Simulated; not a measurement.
The relaxed structure here is a generated cell of Hf: the first start was made by a random draw of sites in a space group. Known forms of Hf include space group No. 194.

One stationary structure of Hf. All values below come from PBEsol (plane waves to 420 eV, PAW, scalar-relativistic).

```xyz
3
Lattice="4.9192 0.0000 0.0000 -2.4596 4.2601 0.0000 0.0000 0.0000 3.0611" Properties=species:S:1:pos:R:3 pbc="T T T"
Hf     2.4596     1.4200     0.0000
Hf     0.0000     2.8401     0.0000
Hf     0.0000     0.0000     1.5305
```

Q: Determine the symmetry and give the standard cell with its independent sites.

A: Space group P6/mmm (No. 191); a = b = 4.9192 Å, c = 3.0611 Å, α = β = 90.00°, γ = 120.00°

| atom | site | symmetry | x | y | z |
|---|---|---|---|---|---|
| Hf | 2c | -6m2 | 0.3333 | 0.6667 | 0.0000 |
| Hf | 1b | 6/mmm | 0.0000 | 0.0000 | 0.5000 |

Q: Give the shortest distances between elements (the closest pairs, up to four, under 3.6 Å).

A: Hf–Hf 2.84 Å.

- Volume per atom = 21.38 Å³
- Band gap = zero (metallic)
- Density of states at the Fermi level = about 0.84 states/eV/atom (0.05 eV Fermi–Dirac broadening, 11×11×15 k-mesh)

The run was not spin-polarised. This is the ω structure, which Hf takes under high pressure; at ambient conditions Hf is hcp (No. 194).

It was reached from a disturbed copy of a Immm (No. 71) cell, against which it lies -0.17 eV/atom.
